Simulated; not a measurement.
Settings compared: BaSbRh2Cl

Launch command:

```bash
dft run input.yaml --threads 1 --pin off --max-ram 2560MiB --backend cpu --events-out ev --progress --plain --runs-dir out
```

Input:

```yaml
crystal:
  lattice:
    - [6.041582, 0.0, 0.0]
    - [3.020791, -6.607109, 0.0]
    - [0.0, 0.0, -5.695552]
  atoms:
    - { symbol: Ba, position: [0.8711, 0.2578, 0.75] }
    - { symbol: Ba, position: [0.1289, 0.7422, 0.25] }
    - { symbol: Rh, position: [0.2839, 0.0, 0.0] }
    - { symbol: Rh, position: [0.7161, 0.0, 0.5] }
    - { symbol: Rh, position: [0.7161, 0.0, 0.0] }
    - { symbol: Rh, position: [0.2839, 0.0, 0.5] }
    - { symbol: Cl, position: [0.2468, 0.5064, 0.75] }
    - { symbol: Cl, position: [0.7532, 0.4936, 0.25] }
    - { symbol: Sb, position: [0.5694, 0.8612, 0.75] }
    - { symbol: Sb, position: [0.4306, 0.1388, 0.25] }
  symmetry: { tolerance: 0.0003 }
kpoints:
  mp_grid: { grid: [4, 4, 3], shift: [0, 0, 0] }
magnetization:
  spin_polarized: false
scf:
  occupations: { method: methfessel_paxton, width: 0.0103 }
hamiltonian:
  pseudopotentials: { kind: paw }
  xc: pbesol
basis:
  ecutwfc: 420
output:
  forces: true
  stress: true
  eigenvalues: true
  write_density: true
  write_potential: true
  elf: true
  volumetric_format: npy
```

Origin of the cell: a known structure type with other elements, at an estimated volume, so it need not be a known compound.

Output of this run (shortened):

```
Pseudopotentials: kind: paw
Pseudopotential: Ba, paw, valence charge 10, recommended cutoff 420 eV (normal), Ba.paw
Pseudopotential: Rh, paw, valence charge 17, recommended cutoff 420 eV (normal), Rh.paw
Pseudopotential: Cl, paw, valence charge 7, recommended cutoff 420 eV (normal), Cl.paw
Pseudopotential: Sb, paw, valence charge 15, recommended cutoff 420 eV (normal), Sb.paw
Functional definition: PBEsol
  exchange = pbesol_x
  correlation = pbesol_c
Crystal: 10 atoms, lattice volume = 227.352 Å³
Basis set: ecut = 420 eV, 4435 PW (Γ), exchange–correlation on 90×100×80 points (8 copies of the dense FFT grid, shifted against one another)
Bands: 80, of which v1, the nominal top of the filled ones, is band 66 counted from 1 (65 counted from 0)
Symmetry: 8 space group operations
Space group: Cmcm (ITA 63), of the structure as read, at distance tolerance 1.8e-3 Å
k-points: 14 of 48
[… 12 lines left out …]
Initial density: superposition of atomic densities (neutral atoms: chi_scale 0, normalization atom), corrected by the library's trained network
Functional: x = pbesol(κ = 0.804, μ = 0.123457), c = pbesol(β = 0.046)
SCF iter   1: F=—  HF=-52010.719251 eV  Δρ=1.18e-2  dr2=3.85e-1  defer=15
SCF iter   2: F=—  HF=-52010.658238 eV  S|Δr|=    0.00e0  Δρ=1.28e-2  dr2=3.57e-1  defer=127
SCF iter   3: F=—  HF=-52010.631422 eV  S|Δr|=    0.00e0  Δρ=3.31e-3  dr2=3.84e-2  defer=127
SCF iter   4: F=—  HF=-52010.626992 eV  S|Δr|=    0.00e0  Δρ=1.31e-3  dr2=1.02e-2  defer=127
SCF iter   5: F=—  HF=-52010.625940 eV  S|Δr|=    0.00e0  Δρ=6.72e-4  dr2=1.89e-3  defer=127
SCF iter   6: F=—  HF=-52010.625728 eV  S|Δr|=    0.00e0  Δρ=4.11e-4  dr2=6.98e-4  defer=127
SCF iter   7: F=—  HF=-52010.625554 eV  S|Δr|=    0.00e0  Δρ=1.57e-4  dr2=8.77e-5  defer=127
SCF iter   8: F=—  HF=-52010.625336 eV  S|Δr|=    0.00e0  Δρ=4.03e-5  dr2=3.29e-6  defer=127
SCF iter   9: F=—  HF=-52010.625337 eV  S|Δr|=    0.00e0  Δρ=1.09e-5  dr2=3.32e-7  defer=127
SCF iter  10: F=-52010.625337 eV  HF=-52010.625337 eV  S|Δr|=    0.00e0  Δρ=3.66e-6  dr2=5.31e-8
SCF 1 converged in 10 iterations: F = -52010.625337 eV  dr2 = 5.31e-8
SCF converged after 10 iterations
Stability not checked: this state was not tested for a lower state beside it, because cold or Methfessel-Paxton smearing, or corrected tetrahedra, fill the levels in a way that the test cannot read (fill_not_monotonic; […]
Free energy (F): -52010.625337 eV
Harris-Foulkes:  -52010.625337 eV  (|F-HF|=3.55e-8)
Internal energy: -52010.625483 eV  (E = F + TS)
E sigma→0 (E₀):  -52010.625373 eV
Entropy (-TS):   0.000146 eV (0.015 meV/atom)
Fermi energy:    11.701151 eV
--- Per-component energies (eV) ---
  E_band       = -1289.405180
  E_kinetic    = 3455.908625
  E_local      = -20587.661957  (includes V_loc(G=0)·N_el)
  E_nonlocal   = 2376.041731
  E_hartree    = 8749.923551
  E_xc         = -1724.003027
  E_vxc        = -1846.889078  (∫ρ·V_xc dr)
  E_paw        = -34687.956221  (= ΣΔE_a)
  E_vpaw       = -2186.630486  (= ΣTr[D̂ρ^β])
  E_aug_tail   = 0.003659  (compensation charges beyond the density's cutoff)
  E_ewald      = -9595.110087
  E_core_change = 2.228243  (= ΣΔE_core)
  E_smearing   = 0.000146  (= −TS)
  Σ components = -52010.625337   (vs F -52010.625337, Δ=0.00e0)
--- Forces (eV/Å), atoms counted from 1 ---
[… 5 lines left out …]
  atom   6  Rh   -11.335468     0.000000     0.000000
  atom   7  Cl    -0.000000     0.123082     0.000000
  atom   8  Cl     0.000000    -0.123082     0.000000
  atom   9  Sb    -0.000000    14.814906     0.000000
  atom  10  Sb     0.000000   -14.814906     0.000000
  max |Σ_I F_I| component: 3.55e-15 eV/Å
--- Stress (GPa, compression-positive) ---
       44.064018       0.000000       0.000000
        0.000000      28.799691       0.000000
        0.000000       0.000000      48.601999
  P = ⅓ Tr σ = 40.4886 GPa (404.886 kbar)
```

The same input was run again with these changes:

1. `scf.convergence.dr2_threshold` default → 1.0e-11; `scf.occupations.width` 0.0103 → default; `scf.occupations.method` methfessel_paxton → tetrahedron_uncorrected; `hamiltonian.xc` pbesol → rpbe
2. `scf.initial_density.chi_scale` default → 0.0; `scf.lower_state_search` default → standard
3. `hamiltonian.xc` pbesol → revpbe; `hamiltonian.hubbard` default → { sites: [{ species: Rh, l: d, u_eff: 2.0 }], double_counting: fll }
4. `crystal.atoms[0].symbol` Ba → Xx; `scf.max_iter` default → 80

| run | end | SCF iterations | P (GPa) | max force component (eV/Å) | moment (μB) | ΔE(σ→0) (meV/atom) |
| --- | --- | --- | --- | --- | --- | --- |
| base | converged | 10 | 40.49 | 14.815 | – | 0 |
| 1 | converged | 15 | 47.87 | 15.722 | – | – |
| 2 | converged | 10 | 40.49 | 14.815 | – | 0.00 |
| 3 | converged | 12 | 46.25 | 15.165 | – | – |
| 4 | input refused | 0 | – | – | – | – |

Energies are compared only where functional, datasets, charge and starting cell are the same.

Caveats of the base run: no moments, though an odd count or open d shells may carry them; no spin-orbit coupling, though heavy elements are present; the given cell is far from equilibrium, with atoms too close or a volume far off; the k mesh is coarse if the cell is a metal.

Run 1: forces of this functional can be a tenth off on datasets made under PBE.
Run 3: forces of this functional can be a tenth off on datasets made under PBE.

The base run ran for 25 s on 1 thread of Arm Neoverse V2, on a shared host, peak memory 0.59 GiB, from the program's own first density.
